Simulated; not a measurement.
Values for one crystal, relaxed and computed with an electronic-structure code at the r²SCAN level (PAW); other levels are named.

- Volume per atom = 9.23 Å³
- Electronic character = metallic (no gap)
- Formation energy from the elements (no fitted shifts) = -0.75 eV/atom
- Density of states at the Fermi level = 0.34 states/eV per atom (mean over ±0.08 eV)

Q: Pick the material that matches.
A) BRh, NiAs type
B) CuI, P-6m2 (Cu on 1a, I on 1f)
C) NbSb2, C2/m (Nb on 4i, Sb on 4i, Sb on 4i)
D) NbB2, P6/mmm (Nb on 1a, B on 2d)

A: D, NbB2, P6/mmm (Nb on 1a, B on 2d)

The workflow started from a Materials Project entry (that database holds measured and hypothetical structures alike); the Crystallography Open Database files this formula in space group No. 191, but the cells were not matched. Whether it is the stable phase at ambient conditions was not checked. The cell was relaxed with r²SCAN under the symmetry of its start; its stability against distortions is not shown here. No spin polarisation was allowed. The references are the lowest solids computed at this level, not always the standard phases. Scalar-relativistic: spin–orbit coupling is off unless named, which matters more the heavier the elements.

Potentials: the later of the program's two PAW sets.
